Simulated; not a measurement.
Ti3N2O2:
```xyz
7
Lattice="2.9868 0.0000 0.0000 -1.4934 2.5867 0.0000 0.0000 0.0000 40.0000" Properties=species:S:1:pos:R:3 pbc="T T F"
O      0.0000     0.0000    16.6157
Ti     0.0000     1.7245    17.5364
N      1.4934     0.8622    18.7656
Ti     0.0000     0.0000    20.0000
N      0.0000     1.7245    21.2344
Ti     1.4934     0.8622    22.4636
O      0.0000     0.0000    23.3843
```
The layer is periodic in x and y and isolated along z.

Relaxed with r²SCAN+D4.

Question: All from plane-wave PAW r²SCAN+D4, unless another level is named. Give the electronic character.

Answer: metallic.

Question: Predict the work function.

Answer: 5.47 eV.

Space group P-3m1 (M3X2T2 MXene-type). The layer was typed in or built on a layer type; whether it exists free-standing was not checked. Symmetry was held in the r²SCAN+D4 relaxation; whether a distortion lowers the energy is not shown. The run is not spin-polarised. Without spin polarisation and U, an open-shell compound can come out a false metal.

Potentials: the later of the program's two PAW sets.
